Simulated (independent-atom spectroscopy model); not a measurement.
## Ion backscattering of Lu₂Mo₂C₃

Material: Lu₂Mo₂C₃, density 9.773 g/cm³ (from a DFT-relaxed cell). Calculated for a thin film: kinematic factor at the mean atomic weight, Rutherford cross section in the laboratory frame with L'Ecuyer screening, area = atoms × cross section. Energy loss, isotope splitting and nuclear resonances are left out, resolution is ideal, and atoms about as light as the ion give no peak.

Conditions: 3 MeV ⁷Li ions, scattering angle 120°.

```csv
energy (keV),assignment,relative intensity,kinematic factor,cross section (b/sr)
389,C,0.66,0.1297,0.0505
2408,Mo,35.1,0.8027,4.01
2660,Lu,100.0,0.8866,11.4
```
